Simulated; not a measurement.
According to PBE in a plane-wave PAW code, SnMo$_{3}$C in the anti-perovskite structure (Pm-3m) relaxes to a = 4.212 Å. Sn has 12 nearest neighbours from 2.98 Å (cuboctahedral); C has 6 nearest neighbours from 2.11 Å (octahedral). Against the elements it lies at 13 kJ/mol-atom, with no fitted shifts.

Electronic character: metallic (no gap). Gap from PBE with spin–orbit coupling: none (metallic).

An equation-of-state fit gives a bulk modulus of 228 GPa.

The start of the workflow was typed in or built on a structure type; neither database checked (COD, Materials Project) lists it. Whether it is the stable phase at ambient conditions was not checked. Symmetry was held in the PBE relaxation; its stability against distortions is not shown here. No spin polarisation was allowed. The references are the lowest solids computed at this level, not always the standard phases. Scalar-relativistic: spin–orbit coupling is off unless named, which matters more the heavier the elements.

Potentials: the earlier of the program's two PAW sets.
